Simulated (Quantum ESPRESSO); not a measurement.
Field gradients of NaBH4 from PBE PAW (JTH datasets; density from pw.x of a modified build of Quantum ESPRESSO, gradients reconstructed from it by a script), 30 Ha, k-mesh 7×7×7 through Γ:

```
CELL_PARAMETERS angstrom
      0.00000     3.07951     2.98894
      2.98894     0.00000     2.98894
      2.98894     3.07951     0.00000
ATOMIC_POSITIONS crystal
  Na 0.00000 0.00000 0.00000
  B  0.50000 0.50000 0.50000
  H  0.61513 0.14945 0.61513
  H  0.61513 0.62030 0.61513
  H  0.14945 0.61513 0.62030
  H  0.62030 0.61513 0.14945
```
The cell was made here from a computed Materials Project entry: strained by +2 % along the cube axis and by -1 % across it, atoms relaxed (PBE without dispersion, pw.x of Quantum ESPRESSO, symmetry kept). The parent is NaBH4 in F-43m; whether this form has been observed was not checked. Stability against distortions was not tested.

Vzz is the sum of three terms, each taken along its main axis: the smooth valence density, the ions (nucleus and frozen core) with the augmentation charges of all other spheres, and the all-electron minus smooth density in the atom's own sphere. The split hangs on the datasets.  Cores are frozen. Against all-electron runs on small test molecules, this scheme's |Vzz| missed by −3 to +1 % on H. Na had no test against all-electron runs.

```json
[
 {"site": "Na (atom 1)", "smooth valence density": "0.013", "ions and other spheres": "-0.011", "own sphere": "…", "Vzz (a.u.)": "…"},
 {"site": "H (atoms 3, 4, 5, 6)", "smooth valence density": "-0.292", "ions and other spheres": "0.472", "own sphere": "…", "Vzz (a.u.)": "…"}
]
```

**Question.** Fill in the missing entries.

**Answer.** 
- Na (atom 1), own sphere: 0.022
- Na (atom 1), Vzz (a.u.): 0.023
- H (atoms 3, 4, 5, 6), own sphere: -0.001
- H (atoms 3, 4, 5, 6), Vzz (a.u.): 0.179
